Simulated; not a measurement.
MoSe$_{2}$ in space group P6_3/mmc (No. 194; Mo on 2c, Se on 4f) at seven volumes, r²SCAN+D4 in a plane-wave PAW code, shape and atoms relaxed at each. The relaxed shape doesn't change smoothly on expansion: a is 3.307, 3.334 and 3.335 Å at 20.785, 21.409 and 22.032 Å³/atom. The expanded cells' pressures and gaps, and so the fitted B₀ and B′, are therefore rough. One row is withheld.

```json
[
 {"V (Å³/atom)": "18.915", "P (GPa)": "?", "gap on the k-mesh (eV)": "?"},
 {"V (Å³/atom)": "19.538", "P (GPa)": "3.10", "gap on the k-mesh (eV)": "0.85"},
 {"V (Å³/atom)": "20.162", "P (GPa)": "1.27", "gap on the k-mesh (eV)": "0.95"},
 {"V (Å³/atom)": "20.785", "P (GPa)": "0.00", "gap on the k-mesh (eV)": "1.06"},
 {"V (Å³/atom)": "21.409", "P (GPa)": "-0.62", "gap on the k-mesh (eV)": "1.11"},
 {"V (Å³/atom)": "22.032", "P (GPa)": "-1.23", "gap on the k-mesh (eV)": "1.23"},
 {"V (Å³/atom)": "22.656", "P (GPa)": "-1.48", "gap on the k-mesh (eV)": "1.33"}
]
```

Task: Fit the shown pressures and predict the withheld one.

Result: P = (3/2)B₀(x^(7/2) − x^(5/2))[1 + (3/4)(B′ − 4)(x − 1)] with x = (V₀/V)^(2/3). Least squares on the six rows gives V₀ = 20.833 Å³/atom, B₀ = 32.5 GPa, B′ = 13.05. At V = 18.915, x = 1.0665 and P = 5.53 GPa. The run itself gave 5.54 GPa.

Task: Do the same for the gap.

Result: A parabola in y = ln(V/V₀) gives E_g = 1.05 + (3.1)y + (2)y² eV; at y = -0.0966 that is 0.77 eV. The run gave 0.74 eV.

Symmetry was held in the r²SCAN+D4 relaxation; of distortions, only those at the zone centre were tested. No spin polarisation was allowed. Spin–orbit coupling is left out wherever it is not named.

Potentials: the earlier of the program's two PAW sets. The files were generated under PBE; for other functionals the program regenerates the frozen cores, and for LDA and PBEsol the local potential too.
